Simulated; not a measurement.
Input and command of a calculation (plane waves; scalar-relativistic PAW potentials unless the input names others):

```yaml
crystal:
  lattice:
    - [4.7324203663, 0.0, 0.0]
    - [0.0, 4.7324203663, 0.0]
    - [0.0, 0.0, 4.7324203663]
  atoms:
    - { symbol: Na, position: [0.0, 0.0, 0.0] }
    - { symbol: Hg, position: [0.0, 0.5, 0.5] }
    - { symbol: Hg, position: [0.5, 0.0, 0.5] }
    - { symbol: Hg, position: [0.5, 0.5, 0.0] }
basis:
  ecutwfc: 420
kpoints:
  mp_grid: { grid: [15, 15, 15] }
hamiltonian:
  xc: pbesol
scf:
  occupations: { method: gaussian, width: 0.1 }
  lower_state_search: light
output:
  forces: true
  eigenvalues: true
  stress: true
```

```bash
dft run input.yaml --threads 1 --pin off --max-ram 1331MiB --backend cpu --events-out ev --progress --plain --runs-dir out
```

Abridged log:
```
Pseudopotentials: kind: paw
Pseudopotential: Na, paw, valence charge 9, recommended cutoff 420 eV (normal)
Pseudopotential: Hg, paw, valence charge 20, recommended cutoff 420 eV (normal)
Functional definition: PBEsol
Crystal: 4 atoms, lattice volume = 105.986 Å³
Basis set: ecut = 420 eV, 2103 PW (Γ), exchange–correlation on 64×64×64 points (8 copies of the dense FFT grid, shifted against one another)
Bands: 42, of which v1, the nominal top of the filled ones, is band 35 counted from 1 (34 counted from 0)
Symmetry: 48 space group operations
Space group: Pm-3m (ITA 221), of the structure as read, at distance tolerance 4.7e-5 Å
k-points: 120 of 3375
Initial density: superposition of atomic densities (neutral atoms: chi_scale 0, normalization atom), corrected by the library's trained network
Initial wavefunctions: pseudopotential atomic-orbital guess
Functional: x = pbesol(κ = 0.804, μ = 0.12345679), c = pbesol(β = 0.046)
SCF iter   1: F=—  HF=-42480.574457 eV  |F-HF|=—  |Δ(HF+E_count)|=         —  Δρ=3.64e-3  dr2=1.95e-2  ethr=1.77e-3  ⟨swp⟩=7.0  Hψ=18757  notcnv=0  defer=5
SCF iter   2: F=—  HF=-42480.570830 eV  |F-HF|=—  |Δ(HF+E_count)|=   3.63e-3  Δρ=1.71e-3  dr2=6.46e-3  ethr=2.83e-5  ⟨swp⟩=2.5  Hψ=8541  notcnv=0  defer=10
SCF iter   3: F=—  HF=-42480.569054 eV  |F-HF|=—  |Δ(HF+E_count)|=   1.78e-3  Δρ=6.76e-4  dr2=1.59e-3  ethr=9.36e-6  ⟨swp⟩=2.2  Hψ=6299  notcnv=0  defer=10
SCF iter   4: F=—  HF=-42480.568606 eV  |F-HF|=—  |Δ(HF+E_count)|=   4.48e-4  Δρ=2.43e-4  dr2=2.13e-4  ethr=2.30e-6  ⟨swp⟩=2.0  Hψ=6946  notcnv=0  defer=10
SCF iter   5: F=—  HF=-42480.568545 eV  |F-HF|=—  |Δ(HF+E_count)|=   6.10e-5  Δρ=1.04e-4  dr2=2.22e-5  ethr=3.09e-7  ⟨swp⟩=2.0  Hψ=7482  notcnv=0  defer=10
SCF iter   6: F=—  HF=-42480.568513 eV  |F-HF|=—  |Δ(HF+E_count)|=   3.23e-5  Δρ=4.17e-5  dr2=2.56e-6  ethr=3.22e-8  ⟨swp⟩=2.0  Hψ=7512  notcnv=0  defer=10
SCF iter   7: F=—  HF=-42480.568512 eV  |F-HF|=—  |Δ(HF+E_count)|=   7.82e-7  Δρ=1.91e-5  dr2=7.17e-7  ethr=3.71e-9  ⟨swp⟩=2.4  Hψ=8204  notcnv=0  defer=10
SCF iter   8: F=-42480.568512 eV  HF=-42480.568512 eV  |F-HF|=1.04e-8  |Δ(HF+E_count)|=   2.36e-7  Δρ=6.67e-6  dr2=5.97e-8  ethr=1.45e-10  ⟨swp⟩=7.6  Hψ=22039  notcnv=0
SCF 1 converged in 8 iterations: F = -42480.568512 eV  dr2 = 5.97e-8
SCF converged after 8 iterations
Free energy (F): -42480.568512 eV
Harris-Foulkes:  -42480.568512 eV  (|F-HF|=1.04e-8)
Internal energy: -42480.563036 eV  (E = F + TS)
E sigma→0 (E₀):  -42480.565774 eV
Entropy (-TS):   -0.005476 eV (-1.369 meV/atom)
Fermi energy:    10.276576 eV
--- Forces (eV/Å), atoms counted from 1 ---
  atom   1  Na     0.00000000     0.00000000     0.00000000
  atom   2  Hg     0.00000000     0.00000000     0.00000000
  atom   3  Hg     0.00000000     0.00000000     0.00000000
  atom   4  Hg     0.00000000     0.00000000     0.00000000
--- Stress (GPa, compression-positive) ---
       -2.726868       0.000000       0.000000
        0.000000      -2.726868       0.000000
        0.000000       0.000000      -2.726868
  P = ⅓ Tr σ = -2.7269 GPa (-27.269 kbar)
```

Apart from outputs and empty bands, the input differs from a reference run on usual settings in scf.lower_state_search: not typed → "light"; kpoints.mp_grid.grid: [10, 10, 10] → [15, 15, 15]. The reference, at the same geometry (not necessarily relaxed), gave pressure -2.74 GPa, largest force 0.000 eV/Å, no gap on the mesh. This run converged in 8 SCF iterations (reference: 8) with an energy at zero smearing 0.95 meV/atom below the reference's, pressure -2.73 GPa, largest force 0.000 eV/Å, no gap on the mesh.

Time and hardware: of two timed runs behind this (inputs of 4 atoms), the shorter took 29 s of wall time and the longer 45 s, on one thread (processor not recorded). For example: PBEsol single point, 29 s. The program was a development build.
